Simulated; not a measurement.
This cell of MoP (WC type, space group P-6m2) is off equilibrium:

```yaml
crystal:
  lattice:
    - [3.20627, 0.00000, 0.00000]
    - [-1.60314, 2.77671, 0.00000]
    - [0.00000, 0.00000, 3.17380]
  atoms:
    - { symbol: Mo, position: [0.04491, 0.00000, 0.00000] }
    - { symbol: P, position: [0.66667, 0.33333, 0.50000] }
```

These are PBEsol (plane waves to 420 eV, PAW, scalar-relativistic) values and carry that method's errors. k mesh 13×13×12 (Γ-centred), Fermi-Dirac smearing 0.05 eV. Energies are smeared free energies. Stress and pressure are positive under compression. With partly filled bands, energies and forces of such displacements shift with the k mesh and the smearing. MoP is run without spin polarisation. MoP was relaxed with its symmetry unable to fall.

**Question.** What forces act on the atoms (eV/Å, Cartesian)?

**Answer.** 
| atom | Fx | Fy | Fz |
|---|---|---|---|
| Mo1 | -2.089 | -0.206 | 0.000 |
| P2 | 2.089 | 0.206 | 0.000 |

**Question.** What is the stress tensor (GPa)?

**Answer.** 
```
    1.1      6.5      0.0
    6.5      1.3      0.0
    0.0      0.0      3.2
```
The pressure, a third of the trace, is 1.9 GPa.

**Question.** In it atom 1 sits (0.144, 0.000, 0.000) Å away from its relaxed site. What is its energy relative to the relaxed cell?

**Answer.** 150 meV/cell.

(For displaced atoms, the force is minus the slope of the energy, and its curvature is a force constant, which sets phonon frequencies.)
